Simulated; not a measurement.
# Structure search for Ge2SbO

Computed with DFT PBE, scalar-relativistic, plane waves, PAW. Settings: cutoff 420 eV, Γ-centred meshes spaced at most about 0.3 Å⁻¹, and about 0.25 Å⁻¹ or finer for metals (2π included), Gaussian smearing. No spin polarisation.

Energies over the elements count from the elements' standard structures at the same level (O₂ as a molecule), with no fitted energy shifts.

All energies are static (0 K, no zero-point motion). The comparison covers the computed candidates alone. Weakly bound directions are ill-defined at this level, which has no dispersion term (P-3m1, P4/mmm at 18.2 Å³/atom), and this can change margins and order among such cells. These runs have no spin–orbit coupling, which can matter for Sb. In P6/mmm, P-3m1, P4/mmm at 18.2 Å³/atom, P4/mmm at 20.0 Å³/atom, Cmmm an odd number of electrons in the primitive cell allows no gap without spin; a larger cell or a magnetic state could open one.

Invented guesses were relaxed alike, and ends that match in structure were merged. ΔE counts from the first row. Coordination counts Ge or Sb atoms around O (for each partner element, those within 1.25 times its shortest distance or 1.15 times the sum of covalent radii, where it is the nearest in units of that sum or under 1.3; the shortest distance is added where it exceeds 1.18 times the sum of covalent radii). The ends were matched against large subsets of the Crystallography Open Database and the Materials Project, so a missing match doesn't prove that a structure is unreported.

| # | reached from | type and space group | atoms | Å³/atom | coordination | ΔE (meV/atom) | gap on mesh (eV) | in databases |
| --- | --- | --- | --- | --- | --- | --- | --- | --- |
| 1 | random cell | P6/mmm (No. 191) | 4 | 20.6 | O 2 | 0 | 0.00 | no match |
| 2 | TlCdS2 type (P-3m1) | P-3m1 (No. 164) | 4 | 18.5 | O 6 from 2.4 Å | 122 | 0.00 | no match |
| 3 | CrCuO2 type (P6_3/mmc) | P6_3/mmc (No. 194) | 8 | 19.0 | O 6 from 2.3 Å | 193 | 0.00 | no match |
| 4 | Al2NiPt type (P4/mmm) | P4/mmm (No. 123) | 4 | 18.2 | O 8 from 2.6 Å | 289 | 0.00 | no match |
| 5 | EuTe2Pb type (P4/mmm) | P4/mmm (No. 123) | 4 | 20.0 | O 6 from 2.7 Å | 396 | 0.00 | no match |
| 6 | random cell | Cmmm (No. 65) | 4 | 23.6 | O 2 | 445 | 0.00 | no match |

The lowest: Space group P6/mmm (No. 191), hexagonal, a = 3.095 Å, c = 9.932 Å. Around Ge lie 1 O at 1.79 Å, 6 Ge at 3.10 Å and 1 Sb at 3.18 Å; around Sb lie 6 Sb at 3.10 Å and 2 Ge at 3.18 Å; O has 2 Ge at 1.79 Å. Its energy over the elements is −0.20 eV/atom. It lies below the elements, which doesn't yet make it stable against other compounds or structures. An observed structure of this formula, if there is one, may be missing.

```cif
data_structure
_symmetry_space_group_name_H-M 'P6/mmm'
_symmetry_Int_Tables_number 191
_cell_length_a 3.0952
_cell_length_b 3.0952
_cell_length_c 9.9321
_cell_angle_alpha 90.000
_cell_angle_beta 90.000
_cell_angle_gamma 120.000
_cell_volume 82.40
loop_
_atom_site_label
_atom_site_type_symbol
_atom_site_symmetry_multiplicity
_atom_site_Wyckoff_symbol
_atom_site_fract_x
_atom_site_fract_y
_atom_site_fract_z
_atom_site_occupancy
Ge1 Ge 2 e 0.00000 0.00000 0.31983 1
Sb1 Sb 1 a 0.00000 0.00000 0.00000 1
O1 O 1 b 0.00000 0.00000 0.50000 1
```

The second: Space group P-3m1 (No. 164), trigonal, a = 3.132 Å, c = 8.709 Å. Ge is surrounded by 3 O at 2.36 Å, 6 Ge at 3.13 Å and 3 Sb at 3.36 Å; Sb is surrounded by 6 Sb at 3.13 Å and 6 Ge at 3.36 Å; O is surrounded by 6 Ge at 2.36 Å. Counting Ge or Sb atoms around O, the first has O 2 and the second has O 6 from 2.4 Å. Cells relaxed within their symmetry can be saddle points. Some structure types and database cells were kept out of the candidates from the start, so a known form may be missing.
